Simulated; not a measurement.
A starting guess for Sc₄N₃O:

```yaml
crystal:
  lattice:
    - [4.51094, 0.00000, 0.00000]
    - [0.00000, 4.51094, 0.00000]
    - [0.00000, 0.00000, 4.51094]
  atoms:
    - { symbol: Sc, position: [0.00000, 0.50000, 0.50000] }
    - { symbol: Sc, position: [0.00000, 0.00000, 0.00000] }
    - { symbol: Sc, position: [0.50000, 0.50000, 0.00000] }
    - { symbol: Sc, position: [0.50000, 0.00000, 0.50000] }
    - { symbol: O, position: [0.50000, 0.50000, 0.50000] }
    - { symbol: N, position: [0.50000, 0.00000, 0.00000] }
    - { symbol: N, position: [0.00000, 0.50000, 0.00000] }
    - { symbol: N, position: [0.00000, 0.00000, 0.50000] }
```

Q: What pressure does PBE in a plane-wave PAW code find here?

A: -2.0 GPa.

Q: Cell and atoms are relaxed under the start's symmetry. What changes?

A: The volume shrinks by 1.0 % and the energy changes by -1 meV/atom; space group Pm-3m. Structure at the end of this first relaxation, on a coarse k-mesh:
```yaml
crystal:
  lattice:
    - [4.49572, 0.00000, 0.00000]
    - [0.00000, 4.49572, 0.00000]
    - [0.00000, 0.00000, 4.49572]
  atoms:
    - { symbol: Sc, position: [0.00000, 0.50000, 0.50000] }
    - { symbol: Sc, position: [0.00000, 0.00000, 0.00000] }
    - { symbol: Sc, position: [0.50000, 0.50000, 0.00000] }
    - { symbol: Sc, position: [0.50000, 0.00000, 0.50000] }
    - { symbol: O, position: [0.50000, 0.50000, 0.50000] }
    - { symbol: N, position: [0.50000, 0.00000, 0.00000] }
    - { symbol: N, position: [0.00000, 0.50000, 0.00000] }
    - { symbol: N, position: [0.00000, 0.00000, 0.50000] }
```

The start of the workflow was typed in or built on a structure type; neither database checked (COD, Materials Project) lists it. Its standing as an ambient phase is unchecked. Symmetry was held in the PBE relaxation; its stability against distortions is not shown here. No spin polarisation was allowed.

Potentials: the earlier of the program's two PAW sets.
